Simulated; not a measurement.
Input:

Input:
```yaml
crystal:
  lattice:
    - [-1.7361393165, 1.7361393165, 5.8811789275]
    - [1.7361393165, -1.7361393165, 5.8811789275]
    - [1.7361393165, 1.7361393165, -5.8811789275]
  atoms:
    - { symbol: Nb, position: [0.2489461392, 0.2489461392, 0.0] }
    - { symbol: Nb, position: [0.9989461392, 0.4989461392, 0.5] }
    - { symbol: As, position: [0.6670538608, 0.6670538608, 0.0] }
    - { symbol: As, position: [0.4170538608, 0.9170538608, 0.5] }
kpoints:
  mp_grid: { grid: [16, 16, 16] }
basis: { xc_grid: 2 }
hamiltonian:
  xc: pbe
  pseudopotentials: { kind: paw }
scf:
  occupations: { method: gaussian, width: 0.05 }
relax:
  f_tol: 0.01
  max_steps: 60
  cell: { stress_tol: 0.015 }
output: { eigenvalues: true }
```

Output (shortened):

```
basis.fft_grid_basis auto: the FFT boxes are laid along the combinations [[1, 0, 1], [0, 1, 1], [0, 0, 1]] of the cell's own vectors, 3.472, 3.472 and 6.373 Å …
Pseudopotential: Nb, paw, valence charge 13
Pseudopotential: As, paw, valence charge 15
Functional definition: PBE
Crystal: 4 atoms, lattice volume = 70.908 Å³
Basis set: ecut = 420 eV, 1395 PW (Γ), FFT grids on a1+a3, a2+a3, a3, exchange–correlation on 48×48×90 points (8 copies of the dense FFT grid, shifted against one another)
Bands: 34, of which v1, the nominal top of the filled ones, is band 28 counted from 1 (27 counted from 0)
Symmetry: 8 space group operations
Space group: I41md (ITA 109), of the structure as read, at distance tolerance 4.1e-5 Å
k-points: 349 of 4096 (time reversal used)
SCF iter   1: F=—  HF=-18819.605838 eV  |F-HF|=—  |Δ(HF+E_count)|=         —  Δρ=7.03e-3  dr2=2.35e-2  ethr=1.77e-3  ⟨swp⟩=5.9  Hψ=47913  notcnv=0
preconditioner: auto → Kerker (q_TF=auto, 2.623 Å⁻¹)
SCF iter   2: F=—  HF=-18819.605562 eV  |F-HF|=—  |Δ(HF+E_count)|=   2.76e-4  Δρ=4.14e-3  dr2=7.94e-3  ethr=4.20e-5  ⟨swp⟩=1.0  Hψ=14666  notcnv=0  defer=1
SCF iter   3: F=—  HF=-18819.606279 eV  |F-HF|=—  |Δ(HF+E_count)|=   7.18e-4  Δρ=6.31e-4  dr2=2.44e-4  ethr=1.42e-5  ⟨swp⟩=3.0  Hψ=20595  notcnv=0  defer=1
SCF iter   4: F=—  HF=-18819.606168 eV  |F-HF|=—  |Δ(HF+E_count)|=   1.11e-4  Δρ=3.05e-4  dr2=7.36e-5  ethr=4.35e-7  ⟨swp⟩=2.0  Hψ=19959  notcnv=0  defer=1
SCF iter   5: F=—  HF=-18819.606167 eV  |F-HF|=—  |Δ(HF+E_count)|=   1.12e-6  Δρ=8.28e-5  dr2=6.35e-6  ethr=1.31e-7  ⟨swp⟩=2.0  Hψ=13473  notcnv=0  defer=1
SCF iter   6: F=—  HF=-18819.606166 eV  |F-HF|=—  |Δ(HF+E_count)|=   1.10e-6  Δρ=1.85e-5  dr2=3.14e-7  ethr=1.13e-8  ⟨swp⟩=2.0  Hψ=20415  notcnv=0  defer=1
SCF iter   7: F=-18819.606166 eV  HF=-18819.606166 eV  |F-HF|=1.44e-9  |Δ(HF+E_count)|=   1.61e-8  Δρ=4.13e-6  dr2=1.27e-8  ethr=1.79e-10  ⟨swp⟩=7.8  Hψ=44623  notcnv=0
SCF 1 converged in 7 iterations: F = -18819.606166 eV  dr2 = 1.27e-8
relax step   1: F+E_penalty+E_count = -18819.60616595 eV  Δ(F+E_penalty+E_count) = +0.000e0 eV  max|allowed force component| = 4.944e-3 eV/Å  Δτ_max = 0.0000 Å  P = -0.036 GPa  Ω = 70.908 Å³  (7 SCF iters, dr2 threshold 1.00e-7 eV, accepted)
Crystal: 4 atoms, lattice volume = 70.846 Å³
iter 1 solved again at ethr=1.02e-7 eV; its pass at ethr=3.10e-3 eV (dr2=5.70e-5 eV) is discarded
SCF iter   1: F=—  HF=-18819.606182 eV  |F-HF|=—  |Δ(HF+E_count)|=         —  Δρ=2.87e-4  dr2=6.69e-5  ethr=1.02e-7  ⟨swp⟩=2.9  Hψ=53134  notcnv=0
preconditioner: auto → Kerker (q_TF=auto, 2.623 Å⁻¹)
SCF iter   2: F=—  HF=-18819.606178 eV  |F-HF|=—  |Δ(HF+E_count)|=   4.29e-6  Δρ=1.74e-4  dr2=2.63e-5  ethr=1.02e-7  ⟨swp⟩=1.0  Hψ=11877  notcnv=0
SCF iter   3: F=—  HF=-18819.606169 eV  |F-HF|=—  |Δ(HF+E_count)|=   8.82e-6  Δρ=2.86e-5  dr2=8.32e-7  ethr=4.69e-8  ⟨swp⟩=2.0  Hψ=15282  notcnv=0
SCF iter   4: F=—  HF=-18819.606169 eV  |F-HF|=—  |Δ(HF+E_count)|=   2.92e-7  Δρ=1.31e-5  dr2=1.06e-7  ethr=1.49e-9  ⟨swp⟩=2.0  Hψ=20939  notcnv=0
iter 5 did not close the SCF: its close was put off for the readings that it lacked (scf_convergence_deferred on its scf_iter line)
SCF iter   5: F=-18819.606169 eV  HF=-18819.606169 eV  |F-HF|=1.04e-9  |Δ(HF+E_count)|=   4.56e-8  Δρ=4.96e-6  dr2=1.17e-8  ethr=1.90e-10  ⟨swp⟩=2.0  Hψ=20941  notcnv=0
SCF iter   6: F=-18819.606169 eV  HF=-18819.606169 eV  |F-HF|=5.24e-10  |Δ(HF+E_count)|=  6.77e-10  Δρ=1.03e-6  dr2=9.93e-10  ethr=2.10e-11  ⟨swp⟩=2.0  Hψ=38482  notcnv=0
SCF 2 converged in 6 iterations: F = -18819.606169 eV  dr2 = 9.93e-10
relax step   2: F+E_penalty+E_count = -18819.60616877 eV  Δ(F+E_penalty+E_count) = -2.820e-6 eV  max|allowed force component| = 6.013e-3 eV/Å  Δτ_max = 0.0014 Å  P = +0.055 GPa  Ω = 70.846 Å³  energy of the carried Pulay correction = +1.016e-5 eV  (6 SCF …
Crystal: 4 atoms, lattice volume = 70.882 Å³
iter 1 solved again at ethr=2.70e-8 eV; its pass at ethr=3.10e-3 eV (dr2=1.51e-5 eV) is discarded
SCF iter   1: F=—  HF=-18819.606207 eV  |F-HF|=—  |Δ(HF+E_count)|=         —  Δρ=1.48e-4  dr2=1.75e-5  ethr=2.70e-8  ⟨swp⟩=2.9  Hψ=53123  notcnv=0
preconditioner: auto → Kerker (q_TF=auto, 2.623 Å⁻¹)
SCF iter   2: F=—  HF=-18819.606211 eV  |F-HF|=—  |Δ(HF+E_count)|=   4.84e-6  Δρ=8.94e-5  dr2=6.86e-6  ethr=2.70e-8  ⟨swp⟩=1.0  Hψ=11875  notcnv=0
SCF iter   3: F=—  HF=-18819.606209 eV  |F-HF|=—  |Δ(HF+E_count)|=   2.33e-6  Δρ=1.44e-5  dr2=2.11e-7  ethr=1.22e-8  ⟨swp⟩=2.0  Hψ=15281  notcnv=0
SCF iter   4: F=—  HF=-18819.606209 eV  |F-HF|=—  |Δ(HF+E_count)|=   6.15e-7  Δρ=6.18e-6  dr2=2.33e-8  ethr=3.77e-10  ⟨swp⟩=2.0  Hψ=20942  notcnv=0
SCF iter   5: F=—  HF=-18819.606209 eV  |F-HF|=—  |Δ(HF+E_count)|=   1.33e-8  Δρ=2.54e-6  dr2=3.02e-9  ethr=4.16e-11  ⟨swp⟩=2.0  Hψ=20937  notcnv=0
SCF iter   6: F=—  HF=-18819.606209 eV  |F-HF|=—  |Δ(HF+E_count)|=  2.29e-10  Δρ=5.13e-7  dr2=2.49e-10  ethr=5.39e-12  ⟨swp⟩=2.1  Hψ=15993  notcnv=0
SCF iter   7: F=—  HF=-18819.606209 eV  |F-HF|=—  |Δ(HF+E_count)|=  4.37e-11  Δρ=9.88e-8  dr2=6.85e-12  ethr=1.00e-12  ⟨swp⟩=2.6  Hψ=15473  notcnv=0
SCF iter   8: F=-18819.606209 eV  HF=-18819.606209 eV  |F-HF|=0.00e0  |Δ(HF+E_count)|=  3.64e-12  Δρ=2.56e-8  dr2=3.91e-13  ethr=1.00e-12  ⟨swp⟩=5.0  Hψ=45305  notcnv=0
SCF 3 converged in 8 iterations: F = -18819.606209 eV  dr2 = 3.91e-13
relax step   3: F+E_penalty+E_count = -18819.60620850 eV  Δ(F+E_penalty+E_count) = -4.255e-5 eV  max|allowed force component| = 1.348e-4 eV/Å  Δτ_max = 0.0007 Å  P = -0.001 GPa  Ω = 70.882 Å³  energy of the carried Pulay correction = +4.233e-6 eV  (8 SCF iters, accepted)
Crystal: 4 atoms, lattice volume = 70.882 Å³
iter 1 solved again at ethr=1.21e-8 eV; its pass at ethr=3.10e-3 eV (dr2=6.79e-6 eV) is discarded
SCF iter   1: F=—  HF=-18819.606197 eV  |F-HF|=—  |Δ(HF+E_count)|=         —  Δρ=1.24e-6  dr2=1.75e-10  ethr=1.21e-8  ⟨swp⟩=3.4  Hψ=78870  notcnv=0
preconditioner: auto → Kerker (q_TF=auto, 2.623 Å⁻¹)
SCF iter   2: F=—  HF=-18819.606205 eV  |F-HF|=—  |Δ(HF+E_count)|=   7.26e-6  Δρ=6.20e-7  dr2=3.36e-11  ethr=1.00e-12  ⟨swp⟩=2.9  Hψ=25606  notcnv=0
iter 3 did not close the SCF: its close was put off for the readings that it lacked (scf_convergence_deferred on its scf_iter line)
SCF iter   3: F=-18819.606205 eV  HF=-18819.606205 eV  |F-HF|=3.64e-12  |Δ(HF+E_count)|=  6.91e-11  Δρ=1.41e-7  dr2=2.57e-12  ethr=1.00e-12  ⟨swp⟩=1.0  Hψ=11866  notcnv=0
iter 4 did not close the SCF: its close was put off for the readings that it lacked (scf_convergence_deferred on its scf_iter line)
SCF iter   4: F=-18819.606205 eV  HF=-18819.606205 eV  |F-HF|=0.00e0  |Δ(HF+E_count)|=    0.00e0  Δρ=4.20e-8  dr2=2.31e-13  ethr=1.00e-12  ⟨swp⟩=1.0  Hψ=11866  notcnv=0
iter 5 did not close the SCF: its close was put off for the readings that it lacked (scf_convergence_deferred on its scf_iter line)
SCF iter   5: F=-18819.606205 eV  HF=-18819.606205 eV  |F-HF|=3.64e-12  |Δ(HF+E_count)|=    0.00e0  Δρ=1.03e-8  dr2=4.21e-14  ethr=1.00e-12  ⟨swp⟩=1.0  Hψ=11866  notcnv=0
iter 6 did not close the SCF: its close was put off for the readings that it lacked (scf_convergence_deferred on its scf_iter line)
SCF iter   6: F=-18819.606205 eV  HF=-18819.606205 eV  |F-HF|=7.28e-12  |Δ(HF+E_count)|=  3.64e-12  Δρ=1.40e-9  dr2=1.87e-15  ethr=1.00e-12  ⟨swp⟩=1.0  Hψ=11866  notcnv=0
SCF iter   7: F=-18819.606205 eV  HF=-18819.606205 eV  |F-HF|=3.64e-12  |Δ(HF+E_count)|=  7.28e-12  Δρ=4.67e-10  dr2=1.66e-16  ethr=1.00e-12  ⟨swp⟩=2.0  Hψ=34194  notcnv=0
SCF 4 converged in 7 iterations: F = -18819.606205 eV  dr2 = 1.66e-16
relax step   4: F+E_penalty+E_count = -18819.60620458 eV  Δ(F+E_penalty+E_count) = +3.925e-6 eV  max|allowed force component| = 1.345e-4 eV/Å  Δτ_max = 0.0000 Å  P = -0.001 GPa  Ω = 70.882 Å³  stress off target by 1.28e-3 GPa  SCF on the basis re-selected at …
basis re-selected at this cell: Δ(F+E_penalty+E_count) = +3.925e-6 eV, ΔP =  0.000 GPa vs the last step
the relaxation is at rest under the 8 symmetry operations that the run kept from its start: a minimum is not shown …
SCF converged after 7 iterations
Stability not checked: this state was not tested for a lower state beside it, because too few of the mixer's solves of this state at the end of the SCF gave a …
Free energy (F): -18819.606205 eV
Harris-Foulkes:  -18819.606205 eV  (|F-HF|=3.64e-12)
Internal energy: -18819.605468 eV  (E = F + TS)
E sigma→0 (E₀):  -18819.605836 eV
Entropy (-TS):   -0.000736 eV (-0.184 meV/atom)
Fermi energy:    15.949347 eV
--- Per-component energies (eV) ---
  E_band       = -503.537950
  E_kinetic    = 996.647980
  E_local      = -4386.003634  (includes V_loc(G=0)·N_el)
  E_nonlocal   = -1101.150056
  E_hartree    = 2163.373999
  E_xc         = -511.242906
  E_vxc        = -587.074592  (∫ρ·V_xc dr)
  E_paw        = -9818.509270  (= ΣΔE_a)
  E_vpaw       = 247.294325  (= ΣTr[D̂ρ^β])
  E_aug_tail   = 0.000028  (compensation charges beyond the density's cutoff)
  E_ewald      = -6162.721610
  E_smearing   = -0.000736  (= −TS)
  E_closure    = 0.000000  (closes the sum)
  Σ components = -18819.606205   (vs F -18819.606205, Δ=0.00e0)
  [band-id]    e_kinetic+e_local+e_nonlocal+2·e_hartree+e_vxc+e_vpaw+e_augmentation_tail = -503.537950   (vs E_band -503.537950, Δ=-1.29e-7)
--- Forces (eV/Å), atoms counted from 1 ---
  atom   1  Nb     0.00000000     0.00000000     0.00013445
  atom   2  Nb     0.00000000     0.00000000     0.00013445
  atom   3  As     0.00000000     0.00000000    -0.00013445
  atom   4  As     0.00000000     0.00000000    -0.00013445
  max |Σ_I F_I| component: 5.29e-9 eV/Å
--- Stress (GPa, compression-positive) ---
       -0.000742       0.000000       0.000000
        0.000000      -0.000742       0.000000
        0.000000       0.000000      -0.001279
  P = ⅓ Tr σ = -0.0009 GPa (-0.009 kbar)
--- Band table (eV; the first three rows and the last of 349) ---
  k-point 0: bands = ["-39.1975", "-39.1716", "-19.5506", "-19.5506", "-19.5376", "-19.5332", "-19.5304", "-19.5291", "-19.5243", "-19.5243", "-19.5232", "-19.5210", "-15.3963", "-15.3005", "-15.3005", "-15.1595", "-15.1595", "-15.1050", "2.8283", "5.0174", …
  k-point 1: bands = ["-39.1964", "-39.1710", "-19.5509", "-19.5504", "-19.5372", "-19.5331", "-19.5311", "-19.5300", "-19.5242", "-19.5241", "-19.5225", "-19.5206", "-15.3925", "-15.3076", "-15.3061", "-15.1670", "-15.1645", "-15.1045", "2.9220", "5.0483", …
  k-point 2: bands = ["-39.1933", "-39.1695", "-19.5517", "-19.5496", "-19.5364", "-19.5337", "-19.5323", "-19.5319", "-19.5239", "-19.5238", "-19.5209", "-19.5196", "-15.3833", "-15.3274", "-15.3197", "-15.1870", "-15.1786", "-15.1045", "3.1900", "5.1270", …
  k-point 348: bands = ["-39.1846", "-39.1846", "-19.5522", "-19.5522", "-19.5348", "-19.5348", "-19.5298", "-19.5298", "-19.5227", "-19.5227", "-19.5226", "-19.5226", "-15.3080", "-15.3080", "-15.2526", "-15.2526", "-15.1519", "-15.1519", "3.7298", "3.7298", …
--- Relaxed structure (3 steps of the walk, 2 accepted, 1 SCFs on fresh bases) ---
  F+E_penalty+E_count = -18819.60620458 eV   max|allowed force component| = 1.345e-4 eV/Å   (the final SCF, on the basis selected at the relaxed cell)
  cell:  # Å, volume = 70.8817 Å³
    - [-1.7367008773958945, 1.7367008773958945, 5.875217918049694]
    - [1.7367008773958945, -1.7367008773958945, 5.875217918049694]
    - [1.7367008773958945, 1.7367008773958945, -5.875217918049694]
  atoms:
    - { symbol: Nb, position: [0.24888956573982682, 0.24888956573982682, 0.0] }
    - { symbol: Nb, position: [0.9988895657398268, 0.49888956573982685, 0.5] }
    - { symbol: As, position: [0.6671104342601731, 0.6671104342601731, 0.0] }
    - { symbol: As, position: [0.41711043426017336, 0.9171104342601732, 0.5] }
```

Cost: very roughly 4 core-minutes on shared cores.

Space group I4_1md. The cell was relaxed with PBE under the symmetry of its start. No spin polarisation was allowed. Spin–orbit coupling is left out wherever it is not named.

Potentials: the later of the program's two PAW sets.

The program is a plane-wave DFT code.
